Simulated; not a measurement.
# Is this SrIn4O3 stable against decomposition?

Level of theory: DFT PBE, scalar-relativistic, plane waves, PAW. Settings: cutoff 420 eV, Γ-centred meshes spaced at most about 0.3 Å⁻¹, and about 0.25 Å⁻¹ or finer for metals (2π included), Gaussian smearing. No spin polarisation.

Formation energies are uncorrected and refer to the elements' standard structures at the same level (O₂ as a molecule).

Temperature and zero-point effects are left out. A magnetic state wasn't ruled out in cells without spin, among them SrIn4O3 Im-3m.

The competitors are the elements and 18 reference phases of this chemical system (from databases or known types, among them In2O, In2O3, InO, InO2, Sr28In11, Sr2In2O5, Sr3In, Sr3In11), relaxed at the same level; other known phases may be missing.

The candidate was reached from: random cell.

```cif
data_structure
_symmetry_space_group_name_H-M 'Im-3m'
_symmetry_Int_Tables_number 229
_cell_length_a 6.8791
_cell_length_b 6.8791
_cell_length_c 6.8791
_cell_angle_alpha 90.000
_cell_angle_beta 90.000
_cell_angle_gamma 90.000
_cell_volume 325.54
loop_
_atom_site_label
_atom_site_type_symbol
_atom_site_symmetry_multiplicity
_atom_site_Wyckoff_symbol
_atom_site_fract_x
_atom_site_fract_y
_atom_site_fract_z
_atom_site_occupancy
Sr1 Sr 2 a 0.00000 0.00000 0.00000 1
In1 In 8 c 0.25000 0.25000 0.25000 1
O1 O 6 b 0.50000 0.00000 0.00000 1
```

Q: Into what would it decompose?

A: Its formation energy is 0.053 eV/atom. The lowest competing mixture at this composition is this:

```json
{"phase": "In", "space group": "-", "source": "element", "share of atoms": "0.3333", "ΔE_f (eV/atom)": "-0.0017"}
{"phase": "SrO", "space group": "Fm-3m (No. 225)", "source": "COD", "share of atoms": "0.0833", "ΔE_f (eV/atom)": "-2.719"}
{"phase": "SrIn2O4", "space group": "Pnma (No. 62)", "source": "COD", "share of atoms": "0.5833", "ΔE_f (eV/atom)": "-1.940"}
```

The lowest database cell of In (-0.0017) lies slightly below the reference, hence the non-zero entry.

The mixture lies at -1.359 eV/atom, and the candidate lies 1.41 eV/atom above it. The candidate matches no cell in the subsets of the Crystallography Open Database and the Materials Project at hand. The margin is far too high for a likely synthesis.
